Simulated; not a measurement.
## Strain and the gap of SiS₂ (CdI2 type)

SiS₂ built on the CdI2 prototype, relaxed with r2SCAN+rVV10 in a PAW code. The symmetry is P-3m1 (No. 164, trigonal); a = 3.281 Å, c = 5.893 Å in the conventional setting, 18.31 Å³ an atom. Si has 6 S at 2.31 Å; S has 3 Si at 2.31 Å.

The axes x, y and z are those of this cell:
```
CELL_PARAMETERS angstrom
3.28114 0.00000 0.00000
-1.64057 2.84155 0.00000
0.00000 0.00000 5.89254
ATOMIC_POSITIONS crystal
Si 0.00000 0.00000 0.00000
S 0.33333 0.66667 0.22289
S 0.66667 0.33333 0.77711
```

Unstrained: PBE gives an indirect gap of 1.371 eV, from k = (0, 0.146, -0.073) to k = (0, 0.484, 0.206); the least direct gap is 1.962 eV at M. r2SCAN gives an indirect gap of 1.728 eV, from k = (0, 0.146, -0.073) to k = (0, 0.484, 0.206); the least direct gap is 2.336 eV at M. The HSE06 gap is indirect, 2.225 eV (k = (0, 0.146, -0.073) to k = (0, 0.484, 0.206)), below the direct gap of 2.855 eV at M. Meshes: PBE 12×12×4, r2SCAN 12×12×4, HSE06 6×6×4. Strains are changes of length per length. After each strain the atoms were relaxed again with r2SCAN+rVV10 within the symmetry that the strain leaves, so tilts or polar shifts that break it weren't tested; points keep the names that they have in the unstrained zone. Note: simulated data, non-magnetic, for a generated structure that need not be the stable one.

Changes of the least gap in eV (an overlap counts as a negative gap):
```
                            strain  volume change (%)  space group     PBE  r2SCAN   HSE06
biaxial -0.64 % in x and y, z held               -1.3        P-3m1  -0.023  -0.020  -0.021
 isotropic -1.87 % on every length               -5.5        P-3m1  -0.073  -0.066  -0.068
          uniaxial +3.69 % along z               +3.7        P-3m1  +0.005  +0.005  +0.007
```

Biaxial -0.64 % in x and y, z held. HSE06: the gap goes from 2.225 to 2.204 eV (-0.021 eV); the edges go from (0, 0.146, -0.073) → (0, 0.484, 0.206) to (0, 0.141, -0.073) → (0, 0.484, 0.216). Stress change with PBE, compression positive: xx +1.65, yy +1.65, zz +0.20 GPa.

Isotropic -1.87 % on every length. Stress change with PBE, compression positive: xx +5.41, yy +5.41, zz +1.43 GPa.

Uniaxial +3.69 % along z, other directions held. HSE06: the gap goes from 2.225 to 2.232 eV (+0.007 eV); the edges go from (0, 0.146, -0.073) → (0, 0.484, 0.206) to (0, 0.143, -0.073) → (0, 0.490, 0.185). Stress change with PBE, compression positive: xx -0.26, yy -0.26, zz -0.92 GPa.

Where an edge lies off the special points, it is a point of the mesh or the k point where a search put PBE's edge or least direct gap, reused for the other functionals, whose own edges may lie a little apart.

Coordinates of k points refer to the reciprocal vectors of the primitive cell of the runs.

The meshes of the hybrids are coarse, so their gaps aren't converged to the digits shown.

Wall time of the runs with 3 atoms in the input: PBE single point (4 runs), 1 to 1.5 s each; r2SCAN single point (4 runs), 2.3 to 3.1 s each; HSE06 single point (4 runs), 22 to 25 s each. They ran on 4 threads of Arm Neoverse V2 (where recorded). Launch command of the longest: `dft run input.yaml --threads 4 --pin off --max-ram 3686MiB --backend cpu --events-out ev --progress --plain --runs-dir out`. This isn't a like-for-like benchmark. Some hosts were shared, and the program was a development build.
